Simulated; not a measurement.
KNbO$_{3}$ (cubic perovskite)

```yaml
crystal:
  lattice:
    - [3.98649, 0.00000, 0.00000]
    - [0.00000, 3.98649, 0.00000]
    - [0.00000, 0.00000, 3.98649]
  atoms:
    - { symbol: K, position: [0.00000, 0.00000, 0.00000] }
    - { symbol: Nb, position: [0.50000, 0.50000, 0.50000] }
    - { symbol: O, position: [0.00000, 0.50000, 0.50000] }
    - { symbol: O, position: [0.50000, 0.50000, 0.00000] }
    - { symbol: O, position: [0.50000, 0.00000, 0.50000] }
```

The slice is a {110} plane (indices of the conventional cell) through the point (0.000, 0.000, 0.000) (fractional), spanned by u = [100] and v = [011] in vectors of this cell: u (3.99 Å) and v (5.64 Å, at 90° to u). It covers one period; positions are fractions (u, v).

The numbers are results of PBEsol (plane waves to 420 eV, PAW, scalar-relativistic), not measurements. k mesh 8×8×8. These are valence fields of a PAW run, semicore shells included where kept as valence: close to a nucleus they are smooth pseudo fields. KNbO3 is run without spin polarisation. KNbO3 was relaxed with its symmetry unable to fall. This is a high-temperature form of KNbO3.

Problem. What is the valence density on the shortest Nb–O line in this plane (1.99 Å), at its minimum between the atoms?

Solution. 0.84 e/Å³.

Problem. What is the ELF at the density minimum of the shortest Nb–O line in this plane (1.99 Å)?

Solution. 0.3.

Problem. Sketch the valence electron density on this plane as a map.

Solution. 
```
|88876431000001346788|
|88876421000001246788|
|87765321111111235677|
|66553221111111223556|
|54432212222222122344|
|33222122223222212223|
|22221222333332221222|
|33222223344433222223|
|44333333455543333334|
|55544345667665434455|
|77655456788876545567|
|98765567899987655678|
|99876678999998766789|
|99976678998998766799|
|99876678999998766789|
|98765567899987655678|
|77655456788876545567|
|55544345667665434455|
|44333333455543333334|
|33222223344433222223|
|22221222333332221222|
|33222122223222212223|
|54432212222222122344|
|66553221111111223556|
|87765321111111235677|
|88876421000001246788|
|88876431000001346788|
|88886531000001356888|
```
Scale: ten equal steps from -1.65 (start of '0') to 0.88 (end of '9'), in the order '0123456789'. Values: log₁₀ of the valence density in e/Å³. The map has 20 points along u (one character each, u = 0 at the left) and 28 along v (v = 0 in the bottom row). The scale is logarithmic, as a density can span decades between atoms and voids.
